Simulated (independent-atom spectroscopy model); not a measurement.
## X-ray reflectivity of Fe / GaAs

Calculated: specular X-ray reflectivity by Parratt recursion with Névot-Croce roughness and Henke factors; no beam divergence or background; θ is the grazing angle of incidence, not 2θ. Photon energy 6930.3 eV; layers from the top.

```tsv
layer	density (g/cm³)	thickness (nm)	roughness of its top (nm)
Fe	7.48	8.23	0.27
GaAs	5.32	substrate	0.84
```

(θ (°), log₁₀ R): (0.100, 0.00), (0.150, -0.01), (0.200, -0.01), (0.250, -0.02), (0.300, -0.02), (0.350, -0.05), (0.400, -0.33), (0.450, -0.60), (0.500, -0.88), (0.550, -1.18), (0.600, -1.51), (0.650, -1.84), (0.700, -2.14), (0.750, -2.32), (0.800, -2.39), (0.850, -2.41), (0.900, -2.43), (0.950, -2.48), (1.000, -2.56), (1.050, -2.67), (1.100, -2.80), (1.150, -2.95), (1.200, -3.10), (1.250, -3.23), (1.300, -3.33), (1.350, -3.39), (1.400, -3.42), (1.450, -3.44), (1.500, -3.47), (1.550, -3.51), (1.600, -3.57), (1.650, -3.64), (1.700, -3.73), (1.750, -3.81), (1.800, -3.90), (1.850, -3.97), (1.900, -4.04), (1.950, -4.08), (2.000, -4.12), (2.050, -4.16), (2.100, -4.20), (2.150, -4.24), (2.200, -4.29), (2.250, -4.34), (2.300, -4.40), (2.350, -4.46), (2.400, -4.51), (2.450, -4.57), (2.500, -4.62), (2.550, -4.66)

The reflectivity stays below one half from 0.4° on. Away from its ends the grid shows no minima deeper than 0.02 in log₁₀ R, and log₁₀ R is -4.7 at 2.55°.
